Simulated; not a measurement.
ZnO:
```
ZnO
1.0
    0.00000     2.13395     2.13395
    2.13395     0.00000     2.13395
    2.13395     2.13395     0.00000
Zn O
1 1
Direct
  0.50000   0.50000   0.50000
  0.00000   0.00000   0.00000
```

Relaxed with r²SCAN. Special points in fractions of this cell's reciprocal vectors: Γ (0.000, 0.000, 0.000); X (0.500, 0.000, 0.500); U (0.625, 0.250, 0.625); K (0.375, 0.375, 0.750); L (0.500, 0.500, 0.500); W (0.500, 0.250, 0.750).

Task: List the band energies nearest the valence-band maximum at these points for plane-wave PAW r²SCAN.

Result: In eV from the valence-band maximum; about four levels below and three above (degenerate sets whole), none deeper than 8.9 eV; … stands for higher levels left out; points with the same levels are listed once.

```csv
k,below,above
Γ,-4.75 -4.75 -1.44 -1.44 -1.44,…
X,-4.43 -4.43 -4.13 -2.89 -2.89,…
U,-4.50 -3.77 -3.15 -1.49,…
L,-4.55 -4.55 -3.68 0.00 0.00,…
W,-4.23 -3.51 -3.51 -2.10,…
```

Space group Fm-3m (rock salt). This is a known high-pressure phase of the composition, computed here at zero pressure and temperature. The cell was relaxed with r²SCAN under the symmetry of its start; its stability against distortions is not shown here.

Potentials: the earlier of the program's two PAW sets.
